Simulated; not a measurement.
An unnamed-code run. Input:

Unnamed-code input:
```yaml
crystal:
  lattice:
    - [0.0, 2.04, 2.04]
    - [2.04, 0.0, 2.04]
    - [2.04, 2.04, 0.0]
  atoms:
    - { symbol: Au, position: [0.0, 0.0, 0.0] }
kpoints:
  mp_grid: { grid: [14, 14, 14] }
basis: { xc_grid: 2 }
hamiltonian:
  xc: pbesol
  pseudopotentials: { paw: { folder: ./paw }, kind: paw }
scf:
  occupations: { method: gaussian, width: 0.1 }
relax:
  f_tol: 0.02
  max_steps: 150
  cell: {}
output: { eigenvalues: true }
```

Output (shortened):

```
Relaxation: its limit of steps is 150 (relax.max_steps)
Pseudopotentials: kind: paw
Pseudopotential: Au, paw, valence charge 19
Functional definition: PBEsol
Crystal: 1 atoms, lattice volume = 16.979 Å³
Basis set: ecut = 420 eV, 331 PW (Γ), exchange–correlation on 40×40×40 points (8 copies of the dense FFT grid, shifted against one another)
Bands: 14, of which v1, the nominal top of the filled ones, is band 10 counted from 1 (9 counted from 0)
Symmetry: 48 space group operations
Space group: Fm-3m (ITA 225), of the structure as read, at distance tolerance 2.6e-5 Å
k-points: 104 of 2744
PAW frozen core: Au, regenerated for the run's functional, and the local potential with it
Initial density: superposition of atomic densities (chi_scale 0.1, normalization cell)
Initial wavefunctions: pseudopotential atomic-orbital guess
Eigensolver: davidson
Functional: x = pbesol(κ = 0.804, μ = 0.12345679012345678), c = pbesol(β = 0.046)
SCF iter   1: F=—  HF=-13009.161294 eV  |F-HF|=—  |Δ(HF+E_count)|=         —  Δρ=7.46e-2  dr2=1.04e0  ethr=3.10e-3  ⟨swp⟩=4.1  Hψ=6964  notcnv=0
all-band conjugate gradients solve this SCF's bands
preconditioner: auto → none
SCF iter   2: F=—  HF=-13008.865930 eV  |F-HF|=—  |Δ(HF+E_count)|=   2.95e-1  Δρ=2.50e-2  dr2=5.65e-2  ethr=3.10e-3  ⟨swp⟩=2.5  Hψ=3374  notcnv=0  defer=38
SCF iter   3: F=—  HF=-13008.842068 eV  |F-HF|=—  |Δ(HF+E_count)|=   2.39e-2  Δρ=8.31e-3  dr2=5.35e-3  ethr=2.97e-4  ⟨swp⟩=2.6  Hψ=2971  notcnv=0  defer=38
SCF iter   4: F=—  HF=-13008.839846 eV  |F-HF|=—  |Δ(HF+E_count)|=   2.22e-3  Δρ=7.90e-4  dr2=4.93e-5  ethr=2.82e-5  ⟨swp⟩=2.0  Hψ=1930  notcnv=0  defer=38
SCF iter   5: F=—  HF=-13008.839833 eV  |F-HF|=—  |Δ(HF+E_count)|=   1.34e-5  Δρ=5.47e-5  dr2=2.62e-7  ethr=2.60e-7  ⟨swp⟩=2.0  Hψ=2307  notcnv=0  defer=38
SCF iter   6: F=-13008.839833 eV  HF=-13008.839833 eV  |F-HF|=4.55e-10  |Δ(HF+E_count)|=   8.47e-9  Δρ=6.93e-6  dr2=2.35e-9  ethr=5.26e-10  ⟨swp⟩=6.3  Hψ=6126  notcnv=0
SCF 1 converged in 6 iterations: F = -13008.839833 eV  dr2 = 2.35e-9
relax step   1: F+E_penalty+E_count = -13008.83983251 eV  Δ(F+E_penalty+E_count) = +0.000e0 eV  max|allowed force component| = 0.000e0 eV/Å  Δτ_max = 0.0000 Å  P = +0.353 GPa  Ω = 16.979 Å³  (6 SCF iters, dr2 threshold 1.00e-7 eV, accepted)
density extrapolation: transplant  |δρ|_rms = 3.844e-2 e/Å³  SAD shift = 9.096e-3 e/Å³
Crystal: 1 atoms, lattice volume = 17.077 Å³
Initial density: handed on by an earlier stage of this run
Initial wavefunctions: those handed on with the density
iter 1 solved again at ethr=7.60e-8 eV; its pass at ethr=3.10e-3 eV (dr2=1.44e-5 eV) is discarded
SCF iter   1: F=—  HF=-13008.839718 eV  |F-HF|=—  |Δ(HF+E_count)|=         —  Δρ=3.89e-4  dr2=2.62e-5  ethr=7.60e-8  ⟨swp⟩=2.2  Hψ=9147  notcnv=0
preconditioner: auto → none
SCF iter   2: F=—  HF=-13008.839710 eV  |F-HF|=—  |Δ(HF+E_count)|=   7.45e-6  Δρ=1.69e-4  dr2=1.97e-6  ethr=7.60e-8  ⟨swp⟩=2.0  Hψ=2025  notcnv=0
SCF iter   3: F=—  HF=-13008.839710 eV  |F-HF|=—  |Δ(HF+E_count)|=   6.32e-7  Δρ=6.56e-5  dr2=3.49e-7  ethr=1.04e-8  ⟨swp⟩=2.6  Hψ=2414  notcnv=0
SCF iter   4: F=-13008.839710 eV  HF=-13008.839710 eV  |F-HF|=5.77e-9  |Δ(HF+E_count)|=   5.67e-8  Δρ=1.98e-5  dr2=2.97e-8  ethr=5.26e-10  ⟨swp⟩=4.1  Hψ=4583  notcnv=0
SCF 2 converged in 4 iterations: F = -13008.839710 eV  dr2 = 2.97e-8
relax step   2: F+E_penalty+E_count = -13008.83970968 eV  Δ(F+E_penalty+E_count) = +1.228e-4 eV  max|allowed force component| = 0.000e0 eV/Å  Δτ_max = 0.0000 Å  P = -0.654 GPa  Ω = 17.077 Å³  energy of the carried Pulay correction = -2.891e-5 eV  (4 SCF iters, dr2 threshold 1.00e-7 eV, rejected (line search))
density extrapolation: transplant  |δρ|_rms = 3.820e-2 e/Å³  SAD shift = 5.914e-3 e/Å³
Crystal: 1 atoms, lattice volume = 17.013 Å³
iter 1 solved again at ethr=3.01e-8 eV; its pass at ethr=3.10e-3 eV (dr2=5.72e-6 eV) is discarded
SCF iter   1: F=—  HF=-13008.839856 eV  |F-HF|=—  |Δ(HF+E_count)|=         —  Δρ=2.39e-4  dr2=1.02e-5  ethr=3.01e-8  ⟨swp⟩=2.3  Hψ=9132  notcnv=0
preconditioner: auto → none
SCF iter   2: F=—  HF=-13008.839861 eV  |F-HF|=—  |Δ(HF+E_count)|=   5.13e-6  Δρ=1.01e-4  dr2=7.31e-7  ethr=3.01e-8  ⟨swp⟩=2.0  Hψ=2027  notcnv=0
SCF iter   3: F=—  HF=-13008.839859 eV  |F-HF|=—  |Δ(HF+E_count)|=   1.48e-6  Δρ=3.93e-5  dr2=1.23e-7  ethr=3.85e-9  ⟨swp⟩=2.6  Hψ=2398  notcnv=0
SCF iter   4: F=—  HF=-13008.839859 eV  |F-HF|=—  |Δ(HF+E_count)|=   2.22e-8  Δρ=9.01e-6  dr2=5.91e-9  ethr=6.45e-10  ⟨swp⟩=1.0  Hψ=1456  notcnv=0
SCF iter   5: F=—  HF=-13008.839859 eV  |F-HF|=—  |Δ(HF+E_count)|=  3.82e-10  Δρ=1.03e-6  dr2=6.65e-11  ethr=3.11e-11  ⟨swp⟩=2.0  Hψ=2021  notcnv=0
SCF iter   6: F=-13008.839859 eV  HF=-13008.839859 eV  |F-HF|=3.64e-12  |Δ(HF+E_count)|=  1.09e-11  Δρ=6.08e-8  dr2=2.41e-13  ethr=1.00e-12  ⟨swp⟩=5.0  Hψ=5354  notcnv=0
SCF 3 converged in 6 iterations: F = -13008.839859 eV  dr2 = 2.41e-13
relax step   3: F+E_penalty+E_count = -13008.83985943 eV  Δ(F+E_penalty+E_count) = -2.693e-5 eV  max|allowed force component| = 0.000e0 eV/Å  Δτ_max = 0.0000 Å  P = -0.003 GPa  Ω = 17.013 Å³  energy of the carried Pulay correction = -1.010e-5 eV  (6 SCF iters, accepted)
Crystal: 1 atoms, lattice volume = 17.013 Å³
Initial wavefunctions: pseudopotential atomic-orbital guess (no wavefunctions were taken with the density)
iter 1 solved again at ethr=8.23e-10 eV; its pass at ethr=3.10e-3 eV (dr2=1.56e-7 eV) is discarded
SCF iter   1: F=—  HF=-13008.839864 eV  |F-HF|=—  |Δ(HF+E_count)|=         —  Δρ=1.86e-6  dr2=9.31e-11  ethr=8.23e-10  ⟨swp⟩=4.1  Hψ=12232  notcnv=0
preconditioner: auto → none
SCF iter   2: F=—  HF=-13008.839864 eV  |F-HF|=—  |Δ(HF+E_count)|=   3.23e-7  Δρ=8.69e-7  dr2=1.88e-11  ethr=1.00e-12  ⟨swp⟩=2.4  Hψ=2412  notcnv=0
SCF iter   3: F=-13008.839864 eV  HF=-13008.839864 eV  |F-HF|=0.00e0  |Δ(HF+E_count)|=  1.64e-11  Δρ=1.54e-7  dr2=2.61e-12  ethr=1.00e-12  ⟨swp⟩=6.5  Hψ=6587  notcnv=0
SCF 4 converged in 3 iterations: F = -13008.839864 eV  dr2 = 2.61e-12
relax step   4: F+E_penalty+E_count = -13008.83986363 eV  Δ(F+E_penalty+E_count) = -4.200e-6 eV  max|allowed force component| = 0.000e0 eV/Å  Δτ_max = 0.0000 Å  P = -0.003 GPa  Ω = 17.013 Å³  stress off target by 3.32e-3 GPa  SCF on the basis re-selected at this cell (its energy is not comparable with the rows above)  (3 SCF iters)
basis re-selected at this cell: Δ(F+E_penalty+E_count) = -4.200e-6 eV, ΔP =  0.000 GPa vs the last step
SCF converged after 3 iterations
Stability not checked (too_few_readings)
Free energy (F): -13008.839864 eV
Harris-Foulkes:  -13008.839864 eV  (|F-HF|=0.00e0)
Internal energy: -13008.838620 eV  (E = F + TS)
E sigma→0 (E₀):  -13008.839242 eV
Entropy (-TS):   -0.001244 eV (-1.244 meV/atom)
Fermi energy:    20.370845 eV
--- Per-component energies (eV) ---
  E_band       = -211.140513
  E_kinetic    = 577.775685
  E_local      = -1699.174512  (includes V_loc(G=0)·N_el)
  E_nonlocal   = 101.535769
  E_hartree    = 733.929769
  E_xc         = -214.030701
  E_vxc        = -260.955985  (∫ρ·V_xc dr)
  E_paw        = -9590.379594  (= ΣΔE_a)
  E_vpaw       = -398.182762  (= ΣTr[D̂ρ^β])
  E_aug_tail   = 0.001670  (compensation charges beyond the density's cutoff)
  E_ewald      = -2918.806232
  E_core_change = 0.309527  (= ΣΔE_core)
  E_smearing   = -0.001244  (= −TS)
  E_closure    = 0.000000  (closes the sum)
  Σ components = -13008.839864   (vs F -13008.839864, Δ=0.00e0)
  [band-id]    e_kinetic+e_local+e_nonlocal+2·e_hartree+e_vxc+e_vpaw+e_augmentation_tail = -211.140598   (vs E_band -211.140513, Δ=-8.54e-5)
--- Forces (eV/Å), atoms counted from 1 ---
  atom   1  Au     0.00000000     0.00000000     0.00000000
  max |Σ_I F_I| component: 0.0 eV/Å
--- Stress (GPa, compression-positive) ---
       -0.003315       0.000000       0.000000
        0.000000      -0.003315       0.000000
        0.000000       0.000000      -0.003315
  P = ⅓ Tr σ = -0.0033 GPa (-0.033 kbar)
  The stress holds the Pulay correction. Without it, at fixed plane waves, as pw.x and ABINIT print it: P = -0.0508 GPa
  The stress includes an estimate of the error left by incomplete SCF convergence (largest component 0.0003 GPa).
--- Band table (eV; the first three rows and the last of 104) ---
  k-point 0: bands = ["-85.1584", "-36.3691", "-36.3691", "-36.3691", "10.4662", "15.7329", "15.7329", "15.7329", "17.2735", "17.2735", "34.8475", "38.8484", "38.8484", "38.8484"]
  k-point 1: bands = ["-85.1578", "-36.3802", "-36.3708", "-36.3708", "10.6448", "15.6743", "15.7942", "15.7942", "17.2461", "17.2461", "35.0543", "37.7593", "39.0602", "39.0602"]
  k-point 2: bands = ["-85.1561", "-36.4112", "-36.3755", "-36.3755", "11.1554", "15.5445", "15.9363", "15.9363", "17.2107", "17.2107", "35.1841", "35.9890", "39.6325", "39.6325"]
  k-point 103: bands = ["-85.1426", "-36.5312", "-36.5034", "-36.4556", "14.3579", "14.8318", "15.7276", "17.2066", "18.8112", "25.1541", "25.7911", "27.5432", "29.8446", "42.1316"]
  band table: 14 of 14 bands, residual norms ≤ 1.0e-3 eV
--- Relaxed structure (3 steps of the walk, 2 accepted, 1 SCFs on fresh bases) ---
  F+E_penalty+E_count = -13008.83986363 eV   max|allowed force component| = 0.000e0 eV/Å   (the final SCF, on the basis selected at the relaxed cell)
to start a new deck from the relaxed geometry:
  cell:  # Å, volume = 17.0134 Å³
    - [0.0, 2.0413619756873578, 2.0413619756873578]
    - [2.0413619756873578, 0.0, 2.0413619756873578]
    - [2.0413619756873578, 2.0413619756873578, 0.0]
  atoms:
    - { symbol: Au, position: [0.0, 0.0, 0.0] }
```

Cost: about 7 core-seconds (a rough figure) on shared cores.

The PBEsol relaxation kept the symmetry of its start. Scalar-relativistic: spin–orbit coupling is off unless named, which matters more the heavier the elements.

Potentials: the earlier of the program's two PAW sets. The files were generated under PBE; for other functionals the program regenerates the frozen cores, and for LDA and PBEsol the local potential too.

The unnamed code is a plane-wave DFT program.
